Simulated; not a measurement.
A structure of SnSe relaxed with PBEsol (plane waves to 420 eV, PAW, scalar-relativistic); single points at other levels follow on the same geometry (PAW; HSE06 at 420 eV on a 6×6×6 k-mesh; no spin-orbit coupling). Space group Fm-3m (No. 225).

```cif
data_Se4Sn4
_chemical_formula_sum 'Se4 Sn4'
_space_group_name_H-M_alt 'Fm-3m'
_space_group_IT_number 225
_space_group_name_Hall '-F 4 2 3'
_cell_length_a 5.94928
_cell_length_b 5.94928
_cell_length_c 5.94928
_cell_angle_alpha 90.000
_cell_angle_beta 90.000
_cell_angle_gamma 90.000
loop_
_atom_site_label
_atom_site_type_symbol
_atom_site_symmetry_multiplicity
_atom_site_Wyckoff_symbol
_atom_site_fract_x
_atom_site_fract_y
_atom_site_fract_z
_atom_site_occupancy
Se1 Se 4 a 0.00000 0.00000 0.00000 1
Sn1 Sn 4 b 0.50000 0.50000 0.50000 1
```
(The calculation used a cell of 2 atoms; values per cell refer to that cell.)

```csv
level,gap (eV),kind,conduction minimum
PBEsol,0.17,direct,–
HSE06,0.06,–,–
```

HSE06 gaps come from a coarse mesh plus a few chosen points, so they may be too large. No spin polarisation in the result.

It was reached from a disturbed copy of a Fm-3m (No. 225) cell (rock salt type), against which it lies under 1 meV/atom.

The first start was generated by placing the elements on the sites of a structure type. A measured structure of SnSe has the same space group, Fm-3m (No. 225); the sites were not compared with it. Another known form has space group No. 62.
